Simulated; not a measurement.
B₆P:
```
CELL_PARAMETERS angstrom
      2.98472     1.72323     3.92951
     -2.98472     1.72323     3.92951
      0.00000    -3.44646     3.92951
ATOMIC_POSITIONS crystal
  B  0.18382 0.71754 0.18382
  B  0.81618 0.28246 0.81618
  B  0.18382 0.18382 0.71754
  B  0.81618 0.81618 0.28246
  B  0.71754 0.18382 0.18382
  B  0.28246 0.81618 0.81618
  B  0.01324 0.32623 0.01324
  B  0.98676 0.67377 0.98676
  B  0.01324 0.01324 0.32623
  B  0.98676 0.98676 0.67377
  B  0.32623 0.01324 0.01324
  B  0.67377 0.98676 0.98676
  P  0.40505 0.40505 0.40505
  P  0.59495 0.59495 0.59495
```

Relaxed with PBEsol. Independent-particle spectrum: no excitons, no local fields, no scissors shift; 0.1 eV broadening; ε₁ of the summed bands alone.

Problem. Tabulate the dielectric function from DFT-PBEsol with PAW potentials.

Solution. 

| E (eV) | ε₁ xx | ε₂ xx | ε₁ zz | ε₂ zz |
|---|---|---|---|---|
| 0.0 | 8.01 | 0.00 | 8.32 | 0.00 |
| 0.4 | 8.04 | 0.00 | 8.35 | 0.00 |
| 0.8 | 8.12 | 0.00 | 8.45 | 0.00 |
| 1.2 | 8.26 | 0.00 | 8.61 | 0.00 |
| 1.6 | 8.47 | 0.00 | 8.86 | 0.00 |
| 2.0 | 8.76 | 0.00 | 9.22 | 0.00 |
| 2.4 | 9.17 | 0.00 | 9.74 | 0.00 |
| 2.8 | 9.75 | 0.01 | 10.52 | 0.01 |
| 3.2 | 10.60 | 0.03 | 11.88 | 0.27 |
| 3.6 | 11.94 | 0.26 | 13.42 | 1.41 |
| 4.0 | 13.79 | 1.21 | 15.05 | 3.10 |
| 4.4 | 16.51 | 3.27 | 16.61 | 6.43 |
| 4.8 | 14.59 | 8.68 | 14.68 | 11.87 |
| 5.2 | 15.52 | 9.33 | 13.37 | 9.93 |
| 5.6 | 13.94 | 15.21 | 7.59 | 15.85 |
| 6.0 | 8.26 | 16.68 | 6.83 | 12.76 |
| 6.4 | 4.95 | 15.65 | 6.18 | 14.35 |
| 6.8 | 2.66 | 13.68 | 5.54 | 18.84 |
| 7.2 | 2.98 | 14.21 | -4.20 | 15.81 |
| 7.6 | -2.37 | 14.12 | -4.31 | 10.37 |
| 8.0 | -2.11 | 10.82 | -2.27 | 7.91 |
| 8.4 | -3.22 | 11.35 | -2.93 | 8.37 |
| 8.8 | -3.78 | 9.23 | -2.32 | 6.95 |
| 9.2 | -4.09 | 8.02 | -2.75 | 6.74 |
| 9.6 | -4.05 | 6.66 | -2.11 | 5.58 |
| 10.0 | -4.50 | 6.23 | -2.50 | 7.22 |
| 10.4 | -4.54 | 4.76 | -3.85 | 5.58 |
| 10.8 | -4.18 | 4.00 | -3.69 | 4.71 |
| 11.2 | -3.94 | 3.17 | -3.35 | 3.73 |
| 11.6 | -3.43 | 2.66 | -3.43 | 3.41 |
| 12.0 | -3.08 | 2.35 | -3.29 | 2.77 |

Problem. From ε at 4.4 eV (xx: 16.51 + 3.27i), find n, k, the normal reflectivity and the absorption coefficient.

Solution. n = 4.08, k = 0.400, R = 37 %, α = 2kE/ħc = 180000 cm⁻¹.

With all bands, ε∞ without local fields is 8.08 (xx = yy), 8.39 (zz). DFPT, with local fields, gives 7.61 (xx = yy), 7.62 (zz).

Space group R-3m. The first step of the workflow began from a Materials Project structure, measured or hypothetical; the Crystallography Open Database copy checked does not list it. Its standing as an ambient phase is unchecked. Symmetry was held in the PBEsol relaxation; phonons on a q-mesh show no instability.

Potentials: the earlier of the program's two PAW sets. The files were generated under PBE; for other functionals the program regenerates the frozen cores, and for LDA and PBEsol the local potential too.
